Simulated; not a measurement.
**All-electron single point on C**

Structure: C in a typed cell, space group Imma, 2 atoms, 5.67 Å³ an atom.

```
CELL_PARAMETERS angstrom
0.00000 1.78350 1.78350
1.78350 0.00000 1.78350
1.78350 1.78350 0.00000
ATOMIC_POSITIONS crystal
C 0.00000 0.00000 0.00000
C 0.23738 0.26262 0.26262
```

Method: r2SCAN, non-relativistic, point nuclei, basis target 0.025 meV an atom, typed sphere radii; all-electron LAPW (development build of 0.2). Sampling: 2×2×2 Γ-centred k-points, fixed occupations. No spin polarisation. With so few k-points the values aren't converged over the zone. Atoms are numbered as listed.

Question: What forces and stress does this run give?

Answer: 
Forces (eV/Å): C1 (2.623, 0.000, 0.000); C2 (-2.623, 0.000, 0.000).

Stress tensor (GPa, compression positive), pressure 30.27 GPa:
```
29.45  0.00  0.00
 0.00 30.68 -7.14
 0.00 -7.14 30.68
```

Run time: the r2SCAN single point behind this (2 atoms in its input) took 6 s (wall time) on one thread (processor not recorded). The command was `dft run in.yaml --backend cpu --pin off --plain --threads 1 --events-out e.ndjson --runs-dir o`. The host was shared with other jobs.
